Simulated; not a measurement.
Input:

Input:
```yaml
crystal:
  lattice:
    - [0.0, 3.6677370274, 3.6677370274]
    - [3.6677370274, 0.0, 3.6677370274]
    - [3.6677370274, 3.6677370274, 0.0]
  atoms:
    - { symbol: Gd, position: [0.0, 0.0, 0.0], spin: 7.58 }
    - { symbol: Mg, position: [0.5, 0.5, 0.5], spin: -0.05 }
    - { symbol: Mg, position: [0.25, 0.25, 0.25], spin: -0.02 }
    - { symbol: Mg, position: [0.75, 0.75, 0.75], spin: -0.02 }
kpoints:
  mp_grid: { grid: [10, 10, 10] }
hamiltonian:
  xc: r2scan
  pseudopotentials: { kind: paw }
magnetization: { spin_polarized: true }
scf:
  occupations: { method: gaussian, width: 0.1 }
checkpoint: { read: metal.run }
output: { bader: true, populations: true }
```

Output (shortened):

```
Gd: projections on atomic orbitals take those of the free atom [Kr 4d10] 4f7 5s2 5p6 5d1 6s2, of charge +0.00 (hamiltonian.pseudopotentials.projection_atoms) …
Pseudopotential: Gd, paw, valence charge 18
Pseudopotential: Mg, paw, valence charge 10
Functional definition: r2SCAN
Crystal: 4 atoms, lattice volume = 98.679 Å³
Basis set: ecut = 500 eV, 2445 PW (Γ), exchange–correlation on 160×160×160 points (64 copies of the dense FFT grid, shifted against one another)
Bands: 34, of which v1, the nominal top of the filled ones, is band 24 counted from 1 (23 counted from 0)
Symmetry: 48 space group operations
Space group: Fm-3m (ITA 225), of the structure as read, at distance tolerance 4.6e-5 Å
k-points: 47 of 1000
Stability of the state it starts from, as read at its close in the collinear treatment (another_mixer)
Starting moments: Σ|m| = 7.67 μB on 4 of 4 sites; this step starts from the density that it was given
iter 1 solved again at ethr=3.46e-8 eV; its pass at ethr=3.10e-3 eV (dr2=1.66e-5 eV) is discarded
SCF iter   1: F=—  HF=-15125.774518 eV  |F-HF|=—  |Δ(HF+E_count)|=         —  Δρ=2.88e-7 (↑2.88e-7 ↓1.15e-7)  dr2=4.13e-11  dr2_τ=2.40e-11  dr2_m=1.63e-11  M=7.450 μB ∫|m|=7.618 μB  β_m=1.20  ethr=3.46e-8  ⟨swp⟩=3.9  Hψ=21539  notcnv=0
preconditioner: auto → Kerker (q_TF=auto, 2.420 Å⁻¹)
spin=Collinear: Kerker preconditioning applied to the charge; magnetization (m = ρ↑ − ρ↓) channel mixes plain (no charge-response kernel on spin).
SCF iter   2: F=-15125.774518 eV  HF=-15125.774518 eV  |F-HF|=1.82e-12  |Δ(HF+E_count)|=   1.06e-7  Δρ=1.87e-7 (↑1.87e-7 ↓1.27e-7)  dr2=1.06e-11  dr2_τ=1.93e-11  dr2_m=1.86e-11  M=7.450 μB ∫|m|=7.618 μB  ethr=1.00e-12  ⟨swp⟩=7.4  Hψ=11551  notcnv=0
SCF 1 converged in 2 iterations: F = -15125.774518 eV  dr2 = 1.06e-11
Stability not checked (another_mixer)
SCF converged after 2 iterations
Magnetization: 7.4498 μB (27.7249 up, 20.2751 down)
Absolute magnetization: 7.6183 μB (∫|ρ↑−ρ↓|, with the PAW one-centre terms)
Spin contamination: 0.0361 ħ² per cell (⟨S²⟩ above its minimum at these occupations)
Per-site moments (μB) at R_I (Å): [(7.231018358871673, 1.3102457940533039), (-0.04821139801343587, 1.3102457940533039), (0.024462369066683975, 1.3102457940533039), (0.024462369066683996, 1.3102457940533039)]
Free energy (F): -15125.774518 eV
Harris-Foulkes:  -15125.774518 eV  (|F-HF|=1.82e-12)
Internal energy: -15125.767591 eV  (E = F + TS)
E sigma→0 (E₀):  -15125.771054 eV
Entropy (-TS):   -0.006927 eV (-1.732 meV/atom)
Fermi energy:    7.979208 eV
--- Per-component energies (eV) ---
  E_band       = -1162.505548
  E_kinetic    = 626.481368
  E_local      = -6987.371391  (includes V_loc(G=0)·N_el)
  E_nonlocal   = 571.480110
  E_hartree    = 2612.595689
  E_xc         = -305.021490
  E_vxc        = -398.169347  (∫ρ·V_xc dr)
  E_paw        = -7355.620597  (= ΣΔE_a)
  E_vpaw       = -222.861752  (= ΣTr[D̂ρ^β])
  E_aug_tail   = -0.000004  (compensation charges beyond the density's cutoff)
  E_vtau       = 22.743931  (kinetic-family band-sum trace: ∫τ·v_τ [+ j·A + Jᵃ·Aᵃ] dr)
  E_ewald      = -4288.571976
  E_core_change = 0.260701  (= ΣΔE_core)
  E_smearing   = -0.006927  (= −TS)
  E_closure    =  0.000000  (closes the sum)
  Σ components = -15125.774518   (vs F -15125.774518, Δ=0.00e0)
  [band-id]    e_kinetic+e_local+e_nonlocal+2·e_hartree+e_vxc+e_vpaw+e_augmentation_tail+e_vtau = -1162.505708   (vs E_band -1162.505548, Δ=-1.60e-4)
--- Band table (eV; the first three rows and the last of 94) ---
  k-point 0 ↑: bands = ["-70.5488", "-70.5165", "-70.5162", "-39.3844", "-35.6448", "-35.6448", "-35.6448", "-35.6188", "-35.6188", "-35.6188", "-35.6141", "-35.6141", "-35.6141", "-16.1323", "-16.1323", "-16.1323", "1.2695", "2.1157", "2.1372", "2.1372", …
  k-point 1 ↑: bands = ["-70.5489", "-70.5165", "-70.5162", "-39.3844", "-35.6449", "-35.6449", "-35.6448", "-35.6187", "-35.6187", "-35.6185", "-35.6143", "-35.6141", "-35.6141", "-16.1340", "-16.1325", "-16.1325", "1.3721", "2.1165", "2.1370", "2.1379", …
  k-point 2 ↑: bands = ["-70.5488", "-70.5165", "-70.5162", "-39.3844", "-35.6451", "-35.6451", "-35.6448", "-35.6183", "-35.6183", "-35.6178", "-35.6151", "-35.6143", "-35.6143", "-16.1386", "-16.1332", "-16.1332", "1.6749", "2.1185", "2.1364", "2.1394", …
  k-point 46 ↓: bands = ["-70.5574", "-70.5139", "-70.5139", "-35.6652", "-35.6564", "-35.6557", "-35.6461", "-35.6151", "-35.6124", "-35.6120", "-35.6114", "-35.6113", "-35.5780", "-13.4435", "-13.4378", "-13.4319", "4.5776", "4.9898", "5.3200", "6.0348", …
--- Löwdin populations: 4 sites ---
  site symbol       q [e]    m [muB]
     0     Gd     19.3923     7.5823
     1     Mg      9.0512    -0.0494
     2     Mg      9.1209    -0.0226
     3     Mg      9.1209    -0.0226
  spilling = 0.027392 (of n_electrons = 48.000000)
--- Bader charges: 4 sites ---
  site symbol  charge [e]  shift [e]    m [muB]
     0     Gd      0.5300     0.0001     7.4098
     1     Mg      1.0688     0.0003    -0.0400
     2     Mg     -0.7995     0.0002     0.0400
     3     Mg     -0.7993     0.0002     0.0400
  shift: an alarm, by how much a part of what the PAW files miss would move the charge. Where it is large, compare
  with a run on PAW files of another source; a small one proves nothing
  estimated error of the sums over rays = 8.2e-4 e
```

Cost: about 80 core-seconds (a rough figure) on shared cores.

The workflow started from an entry of the Crystallography Open Database (COD). Its standing as an ambient phase is unchecked. Symmetry was held in the r²SCAN relaxation; whether a distortion lowers the energy is not shown. The final state is ferromagnetic, the only order run, not a proven ground state. The cell computed holds one magnetic atom, so no antiferromagnetic order was within reach. The 4f shell is in the valence, and the state reached may lie above the lowest one. Other orbital occupations within this spin state were not tried. No Hubbard U is applied. Scalar-relativistic: spin–orbit coupling is off unless named, which matters more the heavier the elements.

Potentials: the later of the program's two PAW sets.

The program is a plane-wave DFT code.
